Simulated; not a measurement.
Here is the system:

CdIn₂O₄:
```xyz
14
Lattice="0.0000 4.6005 4.6005 4.6005 0.0000 4.6005 4.6005 4.6005 0.0000" Properties=species:S:1:pos:R:3 pbc="T T T"
In     5.7506     5.7506     5.7506
In     5.7506     3.4504     3.4504
In     3.4504     5.7506     3.4504
In     3.4504     3.4504     5.7506
Cd     2.3002     2.3002     2.3002
Cd     0.0000     0.0000     0.0000
O      7.9301     7.9301     7.9301
O      7.9301     5.8714     5.8714
O      5.8714     7.9301     5.8714
O      5.8714     5.8714     7.9301
O      3.5711     3.5711     3.5711
O      3.5711     5.6298     5.6298
O      5.6298     3.5711     5.6298
O      5.6298     5.6298     3.5711
```

This is the r²SCAN-relaxed structure.

Question: All from r²SCAN in a plane-wave PAW code, unless another level is named. Give the HSE06 gap on the r²SCAN cell.

Answer: 2.53 eV.

Question: And the smallest direct gap on the standard path?

Answer: 1.63 eV.

Question: What about the weight of the valence-edge state by species (Voronoi cells)?

Answer: O 89 %, In 6 %, Cd 4 %.

Space group Fd-3m (spinel). Symmetry was held in the r²SCAN relaxation. Scalar-relativistic: spin–orbit coupling is off unless named, which matters more the heavier the elements.

Potentials: the later of the program's two PAW sets.
